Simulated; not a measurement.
InGaSbAs in space group Pmm2 (No. 25; In on 1a, As on 1b, Ga on 1d, Sb on 1c) at seven volumes, DFT-PBEsol with PAW potentials, shape and atoms relaxed at each. One row is withheld.

| V (Å³/atom) | P (GPa) |
|---|---|
| 25.806 | ? |
| 26.657 | 3.78 |
| 27.507 | 1.73 |
| 28.358 | 0.00 |
| 29.209 | -1.45 |
| 30.060 | -2.68 |
| 30.910 | -3.70 |

Fit the shown pressures and predict the withheld one.

Third-order Birch–Murnaghan: P = (3/2)B₀(x^(7/2) − x^(5/2))[1 + (3/4)(B′ − 4)(x − 1)] with x = (V₀/V)^(2/3). Least squares on the six rows gives V₀ = 28.358 Å³/atom, B₀ = 52.73 GPa, B′ = 4.76. At V = 25.806, x = 1.0649 and P = 6.23 GPa. The run itself gave 6.22 GPa.

The start of the workflow was typed in or built on a structure type; neither database checked (COD, Materials Project) lists it. Its standing as an ambient phase is unchecked. The cell was relaxed with PBEsol under the symmetry of its start; whether a distortion lowers the energy is not shown. Scalar-relativistic: spin–orbit coupling is off unless named, which matters more the heavier the elements.

Potentials: the earlier of the program's two PAW sets. The files were generated under PBE; for other functionals the program regenerates the frozen cores, and for LDA and PBEsol the local potential too.
